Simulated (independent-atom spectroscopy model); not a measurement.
Sm₂Al₂Fe₁₅: electron backscattering and penetration

Material: Sm₂Al₂Fe₁₅, density 7.58 g/cm³ (from a DFT-relaxed cell). Simulated by single-scattering Monte Carlo in a thick homogeneous target (6000 tracks per energy, so values carry statistical noise): Dirac partial-wave elastic cross sections of free atoms and continuous slowing down by the Joy-Luo formula, without straggling or secondary electrons. Tracks are followed down to 3 % of the beam energy or 100 eV, whichever is larger.

Beam tilt 45° from the normal.

```csv
beam (keV),backscatter coefficient,mean exit energy / beam energy,depth holding 99 % of tracks (nm),median deposition depth (nm),radius holding 90 % of exits (nm)
5,0.42,0.73,120,32,72
20,0.43,0.75,1100,330,690
25,0.44,0.75,1600,460,1000
```

Run: 1.5 s of CPU time on 1 thread of Intel(R) Xeon(R) Processor @ 2.60GHz (shared host), peak memory 0.87 GiB.
